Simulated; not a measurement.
Q: Name crystals whose computed values (PBEsol (plane waves, PAW)) fall in these windows: ε∞ 8.0 to 10; gap (eV) 0.68 to 0.95; electron conductivity mass (mₑ) 0.18 to 0.23.

A: 

| crystal | ε∞ | gap (eV) | electron conductivity mass (mₑ) |
|---|---|---|---|
| Ca4Sb2O, I4/mmm (Ca on 4e, Ca on 4c, Sb on 4e, O on 2b) | 9.26 | 0.81 | 0.20 |
Others may fit too.

Standing as an ambient phase not checked: Ca4Sb2O, I4/mmm (Ca on 4e, Ca on 4c, Sb on 4e, O on 2b). The cell was relaxed under the symmetry of its start. Scalar-relativistic: spin–orbit coupling is off unless named, which matters more the heavier the elements.

Potentials: the later of the program's two PAW sets.
